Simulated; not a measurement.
Q: Each is relaxed and computed with PBE (plane waves, PAW). Which is the only metal?
A. ZnIn2O4, I-4 (In on 2b, In on 2d, Zn on 2a, O on 8g)
B. BP, zinc blende
C. InP, P6_422 (In on 3c, P on 3d)
D. AlP, P6_222 (Al on 3d, P on 3c)

A: C, InP, P6_422 (In on 3c, P on 3d). InP: metal; AlP: gap 0.95 eV (indirect); ZnIn2O4: gap 0.88 eV (direct); BP: gap 1.25 eV (indirect). Constructed cells (a structure type filled with these elements, in neither database checked): ZnIn2O4, I-4 (In on 2b, In on 2d, Zn on 2a, O on 8g). Typed or built starts, not in the databases checked: InP, P6_422 (In on 3c, P on 3d); AlP, P6_222 (Al on 3d, P on 3c). Not the usual ambient phase: InP, P6_422 (In on 3c, P on 3d); AlP, P6_222 (Al on 3d, P on 3c). All cells were relaxed under the symmetry of their starts (and spin orders); stability against distortions was not tested throughout. Scalar-relativistic: spin–orbit coupling is off unless named, which matters more the heavier the elements.

Potentials: the earlier of the program's two PAW sets.
